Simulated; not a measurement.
A run. Input:

Input:
```yaml
crystal:
  lattice:
    - [3.1762189595, 0.0, 0.0]
    - [0.0, 3.1762189595, 0.0]
    - [0.0, 0.0, 3.1762189595]
  atoms:
    - { symbol: Ag, position: [0.0, 0.0, 0.0] }
    - { symbol: W, position: [0.5, 0.5, 0.5] }
kpoints:
  mp_grid: { grid: [27, 27, 27] }
hamiltonian:
  xc: pbesol
  pseudopotentials: { paw: { folder: ./paw }, kind: paw }
scf:
  occupations: { method: fermi_dirac, width: 0.1 }
elastic: { mode: relaxed_ion, stencil: two_point, amplitude: 0.005, f_tol: 0.0005 }
```

Output (shortened):

```
Pseudopotential: Ag, paw, valence charge 19
Pseudopotential: W, paw, valence charge 14
Functional definition: PBEsol
Crystal: 2 atoms, lattice volume = 32.043 Å³
Basis set: ecut = 420 eV, 619 PW (Γ), exchange–correlation on 48×48×48 points (8 copies of the dense FFT grid, shifted against one another)
Bands: 21, of which v1, the nominal top of the filled ones, is band 17 counted from 1 (16 counted from 0)
Symmetry: 48 space group operations
Space group: Pm-3m (ITA 221), of the structure as read, at distance tolerance 3.2e-5 Å
k-points: 560 of 19683
SCF iter   1: F=—  HF=-17778.392782 eV  |F-HF|=—  |Δ(HF+E_count)|=         —  Δρ=8.52e-2  dr2=2.37e0  ethr=3.10e-3  ⟨swp⟩=4.1  Hψ=43739  notcnv=0
preconditioner: auto → none
SCF iter   2: F=—  HF=-17777.891370 eV  |F-HF|=—  |Δ(HF+E_count)|=   5.01e-1  Δρ=4.68e-2  dr2=7.42e-1  ethr=3.10e-3  ⟨swp⟩=3.0  Hψ=22612  notcnv=0  defer=7
SCF iter   3: F=—  HF=-17777.638276 eV  |F-HF|=—  |Δ(HF+E_count)|=   2.53e-1  Δρ=5.85e-3  dr2=1.16e-2  ethr=2.25e-3  ⟨swp⟩=2.0  Hψ=18687  notcnv=0  defer=7
SCF iter   4: F=—  HF=-17777.636664 eV  |F-HF|=—  |Δ(HF+E_count)|=   1.61e-3  Δρ=1.12e-3  dr2=1.82e-4  ethr=3.51e-5  ⟨swp⟩=2.7  Hψ=23982  notcnv=0  defer=4
SCF iter   5: F=—  HF=-17777.636808 eV  |F-HF|=—  |Δ(HF+E_count)|=   1.44e-4  Δρ=3.27e-4  dr2=2.73e-5  ethr=5.52e-7  ⟨swp⟩=2.2  Hψ=17239  notcnv=0  defer=4
SCF iter   6: F=—  HF=-17777.636798 eV  |F-HF|=—  |Δ(HF+E_count)|=   9.91e-6  Δρ=2.59e-5  dr2=1.95e-7  ethr=8.27e-8  ⟨swp⟩=3.0  Hψ=23244  notcnv=0  defer=4
SCF iter   7: F=—  HF=-17777.636796 eV  |F-HF|=—  |Δ(HF+E_count)|=   1.56e-6  Δρ=1.28e-6  dr2=2.47e-10  ethr=5.91e-10  ⟨swp⟩=2.9  Hψ=21543  notcnv=0  defer=4
SCF iter   8: F=—  HF=-17777.636796 eV  |F-HF|=—  |Δ(HF+E_count)|=  1.46e-11  Δρ=2.79e-7  dr2=3.50e-11  ethr=7.47e-13 (applied; sched 1.00e-12)  ⟨swp⟩=2.0  Hψ=21274  notcnv=0  defer=4
SCF iter  10: F=-17777.636796 eV  HF=-17777.636796 eV  |F-HF|=3.64e-12  |Δ(HF+E_count)|=  3.64e-12  Δρ=6.93e-9  dr2=2.20e-14  ethr=1.00e-12  ⟨swp⟩=2.8  Hψ=40987  notcnv=0
the search or the solves at the SCF's close seem to have found levels that the self-consistency loop had missed (the run counts 1) …
SCF 1 converged in 10 iterations: F = -17777.636796 eV  dr2 = 2.20e-14
Crystal: 2 atoms, lattice volume = 31.883 Å³
Symmetry: 16 space group operations
k-points: 1470 of 19683
iter 1 solved again at ethr=1.31e-6 eV; its pass at ethr=3.10e-3 eV (dr2=4.34e-4 eV) is discarded
SCF iter   1: F=—  HF=-17777.636519 eV  |F-HF|=—  |Δ(HF+E_count)|=         —  Δρ=1.10e-3  dr2=4.68e-4  ethr=1.31e-6  ⟨swp⟩=2.2  Hψ=152275  notcnv=0  defer=3
preconditioner: auto → none
SCF iter   2: F=—  HF=-17777.636425 eV  |F-HF|=—  |Δ(HF+E_count)|=   9.34e-5  Δρ=3.72e-4  dr2=2.84e-5  ethr=1.31e-6  ⟨swp⟩=2.2  Hψ=39997  notcnv=0  defer=3
SCF iter   3: F=—  HF=-17777.636405 eV  |F-HF|=—  |Δ(HF+E_count)|=   2.00e-5  Δρ=1.11e-4  dr2=2.97e-6  ethr=8.62e-8  ⟨swp⟩=2.4  Hψ=51635  notcnv=0  defer=3
SCF iter   4: F=—  HF=-17777.636405 eV  |F-HF|=—  |Δ(HF+E_count)|=   2.96e-7  Δρ=1.42e-5  dr2=2.93e-8  ethr=9.00e-9  ⟨swp⟩=2.3  Hψ=41019  notcnv=0  defer=3
SCF iter   5: F=—  HF=-17777.636405 eV  |F-HF|=—  |Δ(HF+E_count)|=   4.48e-9  Δρ=1.65e-6  dr2=6.22e-10  ethr=8.88e-11  ⟨swp⟩=2.4  Hψ=52542  notcnv=0  defer=3
SCF iter   6: F=—  HF=-17777.636405 eV  |F-HF|=—  |Δ(HF+E_count)|=  3.27e-11  Δρ=2.92e-7  dr2=3.06e-11  ethr=1.88e-12  ⟨swp⟩=2.1  Hψ=44072  notcnv=0  defer=3
SCF iter   7: F=—  HF=-17777.636405 eV  |F-HF|=—  |Δ(HF+E_count)|=  1.82e-11  Δρ=7.08e-8  dr2=7.04e-13  ethr=9.27e-14 (applied; sched 1.00e-12)  ⟨swp⟩=2.1  Hψ=43984  notcnv=0  defer=6
SCF iter   8: F=-17777.636405 eV  HF=-17777.636405 eV  |F-HF|=3.64e-12  |Δ(HF+E_count)|=  3.64e-12  Δρ=1.14e-8  dr2=2.98e-14  ethr=1.00e-12  ⟨swp⟩=4.0  Hψ=98873  notcnv=0
SCF 2 converged in 8 iterations: F = -17777.636405 eV  dr2 = 2.98e-14
Crystal: 2 atoms, lattice volume = 32.203 Å³
iter 1 solved again at ethr=1.81e-10 eV; its pass at ethr=3.10e-3 eV (dr2=5.98e-8 eV) is discarded
SCF iter   1: F=—  HF=-17777.636804 eV  |F-HF|=—  |Δ(HF+E_count)|=         —  Δρ=7.15e-5  dr2=6.00e-8  ethr=1.81e-10  ⟨swp⟩=2.9  Hψ=155378  notcnv=0  defer=1
preconditioner: auto → none
SCF iter   2: F=—  HF=-17777.636797 eV  |F-HF|=—  |Δ(HF+E_count)|=   7.14e-6  Δρ=3.57e-5  dr2=1.31e-8  ethr=1.81e-10  ⟨swp⟩=1.0  Hψ=30864  notcnv=0  defer=1
SCF iter   3: F=—  HF=-17777.636797 eV  |F-HF|=—  |Δ(HF+E_count)|=   1.13e-7  Δρ=2.31e-6  dr2=5.29e-10  ethr=3.97e-11  ⟨swp⟩=1.0  Hψ=30864  notcnv=0  defer=1
SCF iter   4: F=—  HF=-17777.636797 eV  |F-HF|=—  |Δ(HF+E_count)|=  1.96e-10  Δρ=4.79e-7  dr2=4.38e-12  ethr=1.60e-12  ⟨swp⟩=2.0  Hψ=43496  notcnv=0  defer=1
SCF iter   5: F=-17777.636797 eV  HF=-17777.636797 eV  |F-HF|=3.64e-12  |Δ(HF+E_count)|=  1.82e-11  Δρ=3.91e-8  dr2=8.17e-14  ethr=1.00e-12  ⟨swp⟩=2.8  Hψ=118239  notcnv=0
SCF 3 converged in 5 iterations: F = -17777.636797 eV  dr2 = 8.17e-14
Crystal: 2 atoms, lattice volume = 32.043 Å³
Symmetry: 8 space group operations
k-points: 2744 of 19683
iter 1 solved again at ethr=9.44e-8 eV; its pass at ethr=3.10e-3 eV (dr2=3.12e-5 eV) is discarded
SCF iter   1: F=—  HF=-17777.636450 eV  |F-HF|=—  |Δ(HF+E_count)|=         —  Δρ=5.23e-4  dr2=4.01e-5  ethr=9.44e-8  ⟨swp⟩=2.0  Hψ=277939  notcnv=0  defer=7
preconditioner: auto → none
SCF iter   2: F=—  HF=-17777.636439 eV  |F-HF|=—  |Δ(HF+E_count)|=   1.14e-5  Δρ=2.13e-4  dr2=4.84e-6  ethr=9.44e-8  ⟨swp⟩=1.2  Hψ=65600  notcnv=0  defer=7
SCF iter   3: F=—  HF=-17777.636433 eV  |F-HF|=—  |Δ(HF+E_count)|=   5.82e-6  Δρ=4.16e-5  dr2=1.85e-7  ethr=1.47e-8  ⟨swp⟩=1.0  Hψ=57612  notcnv=0  defer=7
SCF iter   4: F=—  HF=-17777.636432 eV  |F-HF|=—  |Δ(HF+E_count)|=   1.40e-6  Δρ=2.47e-6  dr2=7.48e-10  ethr=5.60e-10  ⟨swp⟩=1.0  Hψ=57727  notcnv=0  defer=7
SCF iter   5: F=—  HF=-17777.636432 eV  |F-HF|=—  |Δ(HF+E_count)|=  3.09e-10  Δρ=5.00e-7  dr2=5.45e-11  ethr=2.27e-12  ⟨swp⟩=2.0  Hψ=103093  notcnv=0  defer=7
SCF iter   6: F=—  HF=-17777.636432 eV  |F-HF|=—  |Δ(HF+E_count)|=  1.09e-11  Δρ=1.64e-7  dr2=4.25e-12  ethr=1.65e-13 (applied; sched 1.00e-12)  ⟨swp⟩=2.5  Hψ=83938  notcnv=0  defer=12
SCF iter   7: F=-17777.636432 eV  HF=-17777.636432 eV  |F-HF|=3.64e-12  |Δ(HF+E_count)|=  7.28e-12  Δρ=2.55e-8  dr2=6.21e-14  ethr=1.00e-12  ⟨swp⟩=2.1  Hψ=216165  notcnv=0
SCF 4 converged in 7 iterations: F = -17777.636432 eV  dr2 = 6.21e-14
Crystal: 2 atoms, lattice volume = 32.043 Å³
iter 1 solved again at ethr=1.84e-10 eV; its pass at ethr=3.10e-3 eV (dr2=6.09e-8 eV) is discarded
SCF iter   1: F=—  HF=-17777.636439 eV  |F-HF|=—  |Δ(HF+E_count)|=         —  Δρ=3.85e-5  dr2=5.99e-8  ethr=1.84e-10  ⟨swp⟩=2.5  Hψ=276465  notcnv=0  defer=5
preconditioner: auto → none
SCF iter   2: F=—  HF=-17777.636432 eV  |F-HF|=—  |Δ(HF+E_count)|=   7.64e-6  Δρ=1.89e-5  dr2=8.33e-9  ethr=1.82e-10  ⟨swp⟩=1.8  Hψ=61132  notcnv=0  defer=5
SCF iter   3: F=—  HF=-17777.636432 eV  |F-HF|=—  |Δ(HF+E_count)|=   2.75e-8  Δρ=3.64e-6  dr2=4.02e-10  ethr=2.53e-11  ⟨swp⟩=2.0  Hψ=64040  notcnv=0  defer=5
SCF iter   4: F=—  HF=-17777.636432 eV  |F-HF|=—  |Δ(HF+E_count)|=  9.57e-10  Δρ=7.61e-7  dr2=7.70e-12  ethr=1.22e-12  ⟨swp⟩=2.2  Hψ=82591  notcnv=0  defer=5
SCF iter   5: F=—  HF=-17777.636432 eV  |F-HF|=—  |Δ(HF+E_count)|=  5.46e-11  Δρ=4.49e-8  dr2=1.51e-13  ethr=2.33e-14 (applied; sched 1.00e-12)  ⟨swp⟩=1.6  Hψ=71472  notcnv=0  defer=12
SCF iter   6: F=-17777.636432 eV  HF=-17777.636432 eV  |F-HF|=0.00e0  |Δ(HF+E_count)|=  3.64e-12  Δρ=3.67e-9  dr2=1.03e-15  ethr=1.00e-12  ⟨swp⟩=4.0  Hψ=168920  notcnv=0
SCF 5 converged in 6 iterations: F = -17777.636432 eV  dr2 = 1.03e-15
SCF converged after 10 iterations
Free energy (F): -17777.636796 eV
Harris-Foulkes:  -17777.636796 eV  (|F-HF|=3.64e-12)
Internal energy: -17777.560827 eV  (E = F + TS)
E sigma→0 (E₀):  -17777.598812 eV
Entropy (-TS):   -0.075969 eV (-37.985 meV/atom)
Fermi energy:    20.299393 eV
--- Per-component energies (eV) ---
  E_band       = -302.066277
  E_kinetic    = 886.705305
  E_local      = -2624.017691  (includes V_loc(G=0)·N_el)
  E_nonlocal   = 10.530699
  E_hartree    = 1258.115612
  E_xc         = -423.927589
  E_vxc        = -432.090879  (∫ρ·V_xc dr)
  E_paw        = -12336.053391  (= ΣΔE_a)
  E_vpaw       = -659.425460  (= ΣTr[D̂ρ^β])
  E_aug_tail   = 0.000522  (compensation charges beyond the density's cutoff)
  E_ewald      = -4549.458892
  E_core_change = 0.544598  (= ΣΔE_core)
  E_smearing   = -0.075969  (= −TS)
  E_closure    = 0.000000  (closes the sum)
  Σ components = -17777.636796   (vs F -17777.636796, Δ=0.00e0)
  [band-id]    e_kinetic+e_local+e_nonlocal+2·e_hartree+e_vxc+e_vpaw+e_augmentation_tail = -302.066280   (vs E_band -302.066277, Δ=-3.13e-6)
--- Forces (eV/Å), atoms counted from 1 ---
  atom   1  Ag     0.00000000     0.00000000     0.00000000
  atom   2  W      0.00000000     0.00000000     0.00000000
  max |Σ_I F_I| component: 0.0 eV/Å
--- Stress (GPa, compression-positive) ---
        0.193171       0.000000       0.000000
        0.000000       0.193171       0.000000
        0.000000       0.000000       0.193171
  P = ⅓ Tr σ = 0.1932 GPa (1.932 kbar)
--- Band table (eV; the first three rows and the last of 560) ---
  k-point 0: bands = ["-72.3966", "-53.7911", "-35.8520", "-35.8520", "-35.8520", "-17.8625", "-17.8625", "-17.8625", "11.2537", "13.4762", "13.4762", "15.2360", "15.2360", "15.2360", "19.4864", "19.4864", "22.7449", "22.7449", "22.7449", "27.6206", "27.6206"]…
  k-point 1: bands = ["-72.3966", "-53.7910", "-35.8523", "-35.8519", "-35.8519", "-17.8655", "-17.8624", "-17.8624", "11.2820", "13.4860", "13.4923", "15.2337", "15.2337", "15.2404", "19.4698", "19.4949", "22.6749", "22.6749", "22.7354", "27.4959", "27.7216"]…
  k-point 2: bands = ["-72.3966", "-53.7907", "-35.8534", "-35.8518", "-35.8518", "-17.8745", "-17.8619", "-17.8619", "11.3663", "13.5149", "13.5399", "15.2268", "15.2268", "15.2535", "19.4204", "19.5189", "22.4819", "22.4819", "22.7073", "27.1530", "28.0074"]…
  k-point 559: bands = ["-72.3925", "-53.7670", "-35.8747", "-35.8747", "-35.8747", "-18.0378", "-18.0378", "-18.0377", "14.3746", "14.3893", "14.3893", "16.2703", "16.2703", "16.9958", "17.0544", "17.0544", "23.6439", "23.6439", "25.2974", "27.2102", "27.7417"]
--- Elastic constants: 2 strain directions × 2 members + reference (group order 48) ---
  dense FFT box of the reference and of every strained cell: 24×24×24
  strains applied: 11, 23; error gains: componentwise 1.00 (the most a stress slope's error grows in a printed constant), spectral 1.73 (1 for all six strains …
  C = ∂σ_k/∂η_j (tension-positive GPa; Voigt order 11 22 33 23 13 12):
        78.202    298.496    298.496      0.000      0.000      0.000
       298.496     78.202    298.496      0.000      0.000      0.000
       298.496    298.496     78.202      0.000      0.000      0.000
         0.000      0.000      0.000    145.722      0.000      0.000
         0.000      0.000      0.000      0.000    145.722      0.000
         0.000      0.000      0.000      0.000      0.000    145.722
  reference stress σ⁰ (GPa):     -0.193     -0.193     -0.193      0.000      0.000      0.000
  C* (energy form; C + prestress term) asymmetry max|C*_kj − C*_jk| = 5.684e-14 GPa — a small one proves nothing (zero by symmetry where the batch's group is …
  moduli (Voigt/Reuss/Hill, GPa): K = 225.06/225.06/225.06   G = 43.37/2057.89/1050.63   E = 1233.11   ν = -0.413
  mechanically stable: NO (min eigenvalue of sym C = -220.29 GPa)
  where every solve meets its electron count the energy-path curvature estimates C_jj along a normal strain and C_jj − ¼(σ⁰_aa + σ⁰_bb) along a shear (ab), of …
  strain η (Voigt 11):  stress-route row diagonal C_11 = 78.20 GPa, energy-path curvature d²(F+E_count+ΔE)/dδ²/Ω₀ = 78.08 GPa
         δ    σ_11 (GPa)             F (eV)   n_scf  n_hpsi   n_pw
    -5.000e-3      -0.5922      -17777.6364049       8  542013    640   relax 0 steps, max|allowed force component| 0.0 eV/Å
     5.000e-3       0.1898      -17777.6367969       5  396465    651   relax 0 steps, max|allowed force component| 0.0 eV/Å
  strain η (Voigt 23):  stress-route row diagonal C_44 = 145.72 GPa, energy-path curvature d²(F+E_count+ΔE)/dδ²/Ω₀ = 145.82 GPa
         δ    σ_23 (GPa)             F (eV)   n_scf  n_hpsi   n_pw
    -5.000e-3      -0.7286      -17777.6364317       7  894942    643   relax 0 steps, max|allowed force component| 0.0 eV/Å
     5.000e-3       0.7286      -17777.6364317       6  757480    643   relax 0 steps, max|allowed force component| 0.0 eV/Å
```

Cost: around 4 core-minutes (rough) on shared cores.

The start of the workflow was typed in or built on a structure type; neither database checked (COD, Materials Project) lists it. Whether it is the stable phase at ambient conditions was not checked. Symmetry was held in the PBEsol relaxation. At this level the phase is mechanically unstable. No spin polarisation was allowed. Its formation energy is positive at this level, so the cell may be metastable or incomplete. As this level gives no gap, shear constants depend on the k-mesh and smearing (Fermi–Dirac, 0.1 eV here). Spin–orbit coupling is left out wherever it is not named.

Potentials: the earlier of the program's two PAW sets. The files were generated under PBE; for other functionals the program regenerates the frozen cores, and for LDA and PBEsol the local potential too.

The program is a plane-wave DFT code.
